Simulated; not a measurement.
**Question.** Each is relaxed and computed with an electronic-structure code at the PBE level (PAW). Which is the only one with a gap?
A) SiNi2, Pnma (Si on 4c, Ni on 4c, Ni on 4c)
B) SiSnGeC, R3m (C on 3a, Si on 3a, Ge on 3a, Sn on 3a)
C) SiGe, I-4m2 (Pearson symbol tI20)
D) Si6BAs, I-42m (B on 2a, Si on 8i, Si on 4d, As on 2b)

**Answer.** C, SiGe, I-4m2 (Pearson symbol tI20). SiGe: gap 0.33 eV (direct); SiSnGeC: metal; Si6BAs: metal; SiNi2: metal. Typed or built starts, not in the databases checked: SiGe, I-4m2 (Pearson symbol tI20); SiSnGeC, R3m (C on 3a, Si on 3a, Ge on 3a, Sn on 3a); Si6BAs, I-42m (B on 2a, Si on 8i, Si on 4d, As on 2b). All cells were relaxed under the symmetry of their starts (and spin orders); stability against distortions was not tested throughout. Rows with no word on spin ran without spin polarisation. Scalar-relativistic: spin–orbit coupling is off unless named, which matters more the heavier the elements.

Potentials: the earlier of the program's two PAW sets.
